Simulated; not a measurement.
Ra (fcc)

Method: PBE with spin–orbit coupling; two-component spinors; PAW, 600 eV, Γ-centred 12×12×12 mesh, 0.05 eV Gaussian smearing; PAW files: the program's generated set soft_2.

```xyz
1
Lattice="0.0000 3.2910 3.2910 3.2910 0.0000 3.2910 3.2910 3.2910 0.0000" Properties=species:S:1:pos:R:3 pbc="T T T"
Ra    0.0000    0.0000    0.0000
```

Cell and atoms are those of this level's equilibrium.

Path: Γ–X–U | K–Γ–L–W–X, with Γ = (0.000, 0.000, 0.000), X = (0.500, 0.000, 0.500), U = (0.625, 0.250, 0.625), K = (0.375, 0.375, 0.750), L = (0.500, 0.500, 0.500), W = (0.500, 0.250, 0.750) in reciprocal vectors of the calculation's cell.

Task: Is it a metal or an insulator, and if it has a gap, where are the band edges on this path?

Result: A metal: bands cross the Fermi level.

Levels between -6 and 2 eV from the Fermi level at the path's named points:
| point | below E_F (eV) | above E_F (eV) |
| --- | --- | --- |
| Γ | -3.19 -3.19 | 1.90 1.90 1.90 1.90 |
| X | -0.87 -0.87 -0.08 -0.08 | 1.84 1.84 |
| U and K | -0.32 -0.32 | 0.21 0.21 1.33 1.33 |
| L | -1.21 -1.21 | 1.04 1.04 1.69 1.69 1.90 1.90 |
| W | -0.06 -0.06 | 0.65 0.65 0.95 0.95 1.75 1.75 |

Timing: the PBE single point with spin-orbit coupling behind this took 93 s on 4 threads (processor not recorded). The program was a development build.
